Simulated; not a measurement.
ZnPt:
```cif
data_PtZn
_chemical_formula_sum 'Zn1 Pt1'
_space_group_name_H-M_alt 'P 1'
_space_group_IT_number 1
_cell_length_a 2.87695
_cell_length_b 2.87695
_cell_length_c 3.52649
_cell_angle_alpha 90.000
_cell_angle_beta 90.000
_cell_angle_gamma 90.000
loop_
_space_group_symop_operation_xyz
  'x, y, z'
loop_
_atom_site_label
_atom_site_type_symbol
_atom_site_fract_x
_atom_site_fract_y
_atom_site_fract_z
_atom_site_occupancy
Zn1 Zn 0.50000 0.50000 0.50000 1
Pt1 Pt 0.00000 0.00000 0.00000 1
```

Relaxed with PBE.

Decompose the optical modes at the zone centre into irreducible representations, and say which are infrared and Raman allowed.

Point group 4/mmm: Γ_opt = A2u + Eu. Infrared: A2u, Eu. Raman: none.

Assign frequencies (DFPT, DFT-PBE with PAW potentials).

Eu 148, A2u 190 cm⁻¹.

Space group P4/mmm (L1₀ or tetragonal B2). The workflow started from a Materials Project entry (that database holds measured and hypothetical structures alike); the Crystallography Open Database files this formula in space group No. 123, but the cells were not matched. Whether it is the stable phase at ambient conditions was not checked. Symmetry was held in the PBE relaxation; of distortions, only those at the zone centre were tested. The run is not spin-polarised. As this level gives no gap, phonon frequencies hold no LO–TO term and depend on the k-mesh and smearing (Fermi–Dirac, 0.1 eV here). Spin–orbit coupling is left out wherever it is not named.

Potentials: the later of the program's two PAW sets.
